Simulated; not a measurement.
**Frozen-phonon scan for SnTe (rock salt)**

Starting cell, SnTe (rock salt):

```
CELL_PARAMETERS angstrom
      0.00000     3.20463     3.20463
      3.20463     0.00000     3.20463
      3.20463     3.20463     0.00000
ATOMIC_POSITIONS crystal
  Te 0.00000 0.00000 0.00000
  Sn 0.50000 0.50000 0.50000
```

The atoms are displaced by Q × the pattern below (from a DFPT mode at Γ, largest move 1; Q in Å), at fixed cell. It is one choice among 3 degenerate patterns.

```
atom      x      y       z
----  -----  -----  ------
Te1   0.000  0.000   0.930
Sn2   0.000  0.000  -1.000
```

Calculation: PBE (plane waves to 420 eV, PAW, scalar-relativistic). k mesh 13×13×13 (Γ-centred), Fermi-Dirac smearing 0.05 eV. The energy includes the smearing's −TS. Compression counts positive. SnTe was relaxed with its symmetry unable to fall. Spin-orbit coupling is left out, though Te is heavy. The PAW data are the program's earlier set. ΔE is measured from the undisplaced structure.

```tsv
Q (Å)	ΔE (eV/cell)	−dE/dQ from forces (eV/Å)	P (GPa)
-0.110	0.0046	0.233	0.54
-0.092	0.0014	0.122	0.37
-0.073	-0.0001	0.047	0.24
-0.055	-0.0005	0.004	0.13
-0.037	-0.0004	-0.013	0.06
-0.018	-0.0001	-0.012	0.02
0.000	0.0000	0.000	0.01
0.018	-0.0001	0.012	0.02
0.037	-0.0004	0.013	0.06
0.055	-0.0005	-0.004	0.13
0.073	-0.0001	-0.047	0.24
0.092	0.0014	-0.122	0.37
0.110	0.0046	-0.233	0.54
```

Derived quantities:

| Item | Value |
|---|---|
| Energy at Q = 0.110 Å | 4.6 meV/cell |
| Space group of the distorted cell | I4mm (No. 107), lowered from Fm-3m |
| Symmetry of the curve | even: the same for both signs |
| Harmonic wavenumber from the curvature (finite differences) | 29i cm⁻¹ |
| Wavenumber by perturbation theory (DFPT, on another k mesh) | 30i cm⁻¹ |

(For displaced atoms, the force is minus the slope of the energy, and its curvature is a force constant, which sets phonon frequencies.)
